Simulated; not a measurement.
GaS:
Space group P6₃/mmc (No. 194); a = b = 3.591 Å, c = 15.447 Å, α = β = 90.00°, γ = 120.00°

```csv
atom,site,symmetry,x,y,z
Ga,4f,3m.,0.3333,0.6667,0.1708
S,4f,3m.,0.6667,0.3333,0.1003
```

Relaxed at zero pressure with PBE+D3(BJ) (plane waves, PAW).

**Question.** The volume is lowered by 3 % and shape and atoms relax at that volume. What pressure results, and how do the axes share the change?

**Answer.** 1.1 GPa; a -0.6 %, b -0.6 %, c -1.9 %; the energy rises by 2 meV/atom.

**Question.** The gap sampled on the k-mesh is 1.57 eV before. And after?

**Answer.** 1.44 eV.

**Question.** Give the new structure.

**Answer.** 
Space group P6₃/mmc (No. 194); a = b = 3.5703 Å, c = 15.1536 Å, α = β = 90.00°, γ = 120.00°

```
atom  site  symmetry       x       y       z
----  ----  --------  ------  ------  ------
Ga      4f       3m.  0.3333  0.6667  0.1696
S       4f       3m.  0.6667  0.3333  0.0976
```

The phase is kept; no other phase was compared at this pressure.

Space group P6_3/mmc. The cell was relaxed with PBE+D3(BJ) under the symmetry of its start. Spin–orbit coupling is left out wherever it is not named.

Potentials: the later of the program's two PAW sets.
